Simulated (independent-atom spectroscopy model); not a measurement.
**NdCd₃: ion backscattering**

Material: NdCd₃, density 8.38 g/cm³ (from a DFT-relaxed cell). Simulated ion backscattering from a thin film (Rutherford cross sections with L'Ecuyer screening, mean atomic weights, no energy loss or resonances); ideal resolution, and atoms about as light as the ion give no peak.

Conditions: 2 MeV ⁴He ions, scattering angle 170°.

```csv
energy (keV),assignment,relative intensity,kinematic factor,cross section (b/sr)
1736,Cd,100.0,0.8681,3.00
1791,Nd,52.0,0.8957,4.67
```

Question: How do the shares of the listed intensity compare with the atomic fractions?

Answer: Cd: 65.8 % of the intensity, 75.0 % of the atoms; Nd: 34.2 % of the intensity, 25.0 % of the atoms. The Rutherford cross section grows roughly as Z².
